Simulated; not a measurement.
What moves the field gradients of CsPH2O4?

Cell of run 1: a computed structure from the Materials Project (it need not be an observed phase), atoms as given.

Space group P2_1 (No. 4); a = 4.8763, b = 6.2579, c = 7.8560 Å, β = 106.54°.

| site | Wyckoff | site symmetry | x | y | z |
| --- | --- | --- | --- | --- | --- |
| Cs | 2a | 1 | 0.2630 | 0.2194 | 0.7348 |
| H3 | 2a | 1 | 0.0364 | 0.9838 | 0.0244 |
| H5 | 2a | 1 | 0.6802 | 0.2236 | 0.3546 |
| P | 2a | 1 | 0.2078 | 0.2302 | 0.2381 |
| O9 | 2a | 1 | 0.2134 | 0.0193 | 0.1300 |
| O11 | 2a | 1 | 0.2067 | 0.4236 | 0.1225 |
| O13 | 2a | 1 | 0.0277 | 0.7237 | 0.6741 |
| O15 | 2a | 1 | 0.4968 | 0.2199 | 0.3905 |

One atom of each set is listed.

All runs are DFT with the program (plane waves and PAW, scalar-relativistic unless spin–orbit coupling is named, Γ-centred meshes, Fermi–Dirac smearing where given) in this cell.

Run 1: PBE, atoms as given; 420 eV, 5×4×3 k-points, smearing 0.02 eV.
Run 2: r2SCAN, atoms as given; 500 eV, 5×4×3 k-points, smearing 0.02 eV.
Run 3: PBE with spin–orbit coupling, atoms as given; 420 eV, 5×4×3 k-points, smearing 0.02 eV.

```json
{"run": "1", "Cs V_zz (η)": "-0.86 (0.62)", "P V_zz (η)": "-3.29 (0.74)", "O9 V_zz (η)": "10.63 (0.74)", "O11 V_zz (η)": "7.97 (0.33)", "O15 V_zz (η)": "11.22 (0.74)"}
{"run": "2", "Cs V_zz (η)": "?", "P V_zz (η)": "?", "O9 V_zz (η)": "?", "O11 V_zz (η)": "?", "O15 V_zz (η)": "?"}
{"run": "3", "Cs V_zz (η)": "-0.87 (0.62)", "P V_zz (η)": "-3.28 (0.74)", "O9 V_zz (η)": "10.63 (0.74)", "O11 V_zz (η)": "7.97 (0.33)", "O15 V_zz (η)": "11.22 (0.74)"}
```

V_zz in 10²¹ V/m²; 5 of the 8 sets of like atoms are followed.

**Question.** Estimate the row of run 2.

**Answer.** Cs: -0.97 (0.52); P: -3.46 (0.75); O9: 10.83 (0.75); O11: 8.15 (0.32); O15: 11.40 (0.74). Taken one at a time, the functional (r2SCAN with its higher cutoff) moves the tensors on these sites by up to 0.21 (largest principal value of the change, on O9), spin–orbit coupling by 0.00.

In runs 1, 2, 3 the atoms aren't at the calculated equilibrium (largest force 0.90, 0.29, 0.90 eV/Å).

Run times: 3 timed runs behind this (inputs of 16 atoms) took 37 s to 4.7 min of wall time each, on one thread of AMD EPYC 7R13 (Zen 3). Launch command: `dft run input.yaml --threads 1 --pin off --max-ram 2560MiB --backend cpu --events-out ev --progress --plain --runs-dir out`. The hosts were shared, and the program was a development build.
